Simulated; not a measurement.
hypothetical NbAs (CsCl type)

```yaml
crystal:
  lattice:
    - [6.43569, 0.00000, 0.00000]
    - [3.21784, 3.21784, 0.00000]
    - [0.00000, 0.00000, 3.21784]
  atoms:
    - { symbol: Nb, position: [0.00000, 0.00000, 0.00000] }
    - { symbol: Nb, position: [0.50000, 0.00000, 0.00000] }
    - { symbol: As, position: [0.00000, 0.50000, 0.50000] }
    - { symbol: As, position: [0.50000, 0.50000, 0.50000] }
```

The atoms are displaced by Q × the pattern below (from a DFPT mode at M = (0.5, 0.5, 0.0), largest move 1; Q in Å), at fixed cell. (q is in reciprocal vectors of the primitive cell; the cell shown is doubled to hold the pattern.)

| atom | x | y | z |
|---|---|---|---|
| Nb1 | 0.000 | 0.000 | 1.000 |
| Nb2 | 0.000 | 0.000 | -1.000 |

Atoms not listed stay in place.

Level of theory: PBE (plane waves to 420 eV, PAW, scalar-relativistic). k mesh 14×14×14 (Γ-centred), Fermi-Dirac smearing 0.05 eV. The energy includes the smearing's −TS. With partly filled bands, energies and forces of such displacements shift with the k mesh and the smearing. NbAs is run without spin polarisation. NbAs was placed on the CsCl prototype; in this space group it isn't among the measured cells at hand, so it is a hypothetical phase, unless it forms under other conditions. NbAs was relaxed with its symmetry unable to fall. ΔE is measured from the undisplaced structure. The last digit holds for this mesh only.

```json
[
 {"Q (Å)": "-0.2800", "ΔE (meV/cell)": "662.4"},
 {"Q (Å)": "-0.2333", "ΔE (meV/cell)": "468.0"},
 {"Q (Å)": "-0.1867", "ΔE (meV/cell)": "304.3"},
 {"Q (Å)": "-0.1400", "ΔE (meV/cell)": "173.3"},
 {"Q (Å)": "-0.0933", "ΔE (meV/cell)": "withheld"},
 {"Q (Å)": "-0.0467", "ΔE (meV/cell)": "19.4"},
 {"Q (Å)": "0.0000", "ΔE (meV/cell)": "0.0"},
 {"Q (Å)": "0.0467", "ΔE (meV/cell)": "19.4"},
 {"Q (Å)": "0.0933", "ΔE (meV/cell)": "withheld"},
 {"Q (Å)": "0.1400", "ΔE (meV/cell)": "173.3"},
 {"Q (Å)": "0.1867", "ΔE (meV/cell)": "304.3"},
 {"Q (Å)": "0.2333", "ΔE (meV/cell)": "468.0"},
 {"Q (Å)": "0.2800", "ΔE (meV/cell)": "662.4"}
]
```

### Question
Fit an even polynomial form (powers 2, 4, 6) to the given rows and predict ΔE at Q = -0.0933.

### Answer
Least squares on the 11 given rows: ΔE = (8988)·Q² + (-7784)·Q⁴ + (11660)·Q⁶, in meV/cell with Q in Å; root-mean-square residual 0.08 meV/cell. At -0.0933 the fit gives 77.7 meV/cell; the calculation gives 77.6 meV/cell, so the interpolation is off by 0.1 (+0.1 %). The quadratic term alone would give 78.2 meV/cell.

(For displaced atoms, the force is minus the slope of the energy, and its curvature is a force constant, which sets phonon frequencies.)
